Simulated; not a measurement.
TiRu (CsCl type)

```
TiRu
1.0
    6.04196     0.00000     0.00000
    3.02098     3.02098     0.00000
    0.00000     0.00000     3.02098
Ti Ru
2 2
Direct
  0.00000   0.00000   0.00000
  0.50000   0.00000   0.00000
  0.00000   0.50000   0.50000
  0.50000   0.50000   0.50000
```

The atoms are displaced by Q × the pattern below (from a DFPT mode at M = (0.5, 0.5, 0.0), largest move 1; Q in Å), at fixed cell. (q is in reciprocal vectors of the primitive cell; the cell shown is doubled to hold the pattern.)

```tsv
atom	x	y	z
Ru3	0.000	0.000	-1.000
Ru4	0.000	0.000	1.000
```

Atoms not listed stay in place.

Method: LDA (plane waves to 420 eV, PAW, scalar-relativistic). k mesh 15×15×15 (Γ-centred), Fermi-Dirac smearing 0.05 eV. Energies are smeared free energies. With partly filled bands, energies and forces of such displacements shift with the k mesh and the smearing. TiRu is run without spin polarisation. TiRu was relaxed with its symmetry unable to fall. ΔE is measured from the undisplaced structure.

| Q (Å) | ΔE (meV/cell) |
|---|---|
| -0.180 | 335 |
| -0.120 | 152 |
| -0.060 | 39 |
| 0.000 | 0 |
| 0.060 | 39 |
| 0.120 | 152 |
| 0.180 | 335 |

Task: Which DFPT wavenumber at M = (0.5, 0.5, 0.0) belongs to this mode?
A) 169 cm⁻¹
B) 208 cm⁻¹
C) 300 cm⁻¹

Result: A, 169 cm⁻¹. The curvature of the scan gives 170 cm⁻¹

(A displaced cell: forces are minus the slopes of the energy, force constants its curvatures, and phonons follow from these.)
